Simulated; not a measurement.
SnS$_{2}$ (CdI2 type, P-3m1) under volume change, the unnamed program at the PBE+D3(BJ) level (PAW), shape and atoms relaxed at each volume.

```csv
V (Å³/atom),E − E(relaxed) (meV/atom),P (GPa)
20.540,21.3,3.96
21.217,8.4,2.22
21.894,1.9,0.88
22.572,0.0,0.00
23.249,1.5,-0.66
23.926,5.2,-1.08
24.603,10.3,-1.34
```

Question: What does a third-order Birch–Murnaghan fit give for V₀, B₀ and B′?

Answer: V₀ = 22.56 Å³/atom, B₀ = 26.1 GPa, B′ = 11.1.

The PBE+D3(BJ) relaxation kept the symmetry of its start; of distortions, only those at the zone centre were tested. Scalar-relativistic: spin–orbit coupling is off unless named, which matters more the heavier the elements.

Potentials: the later of the program's two PAW sets.
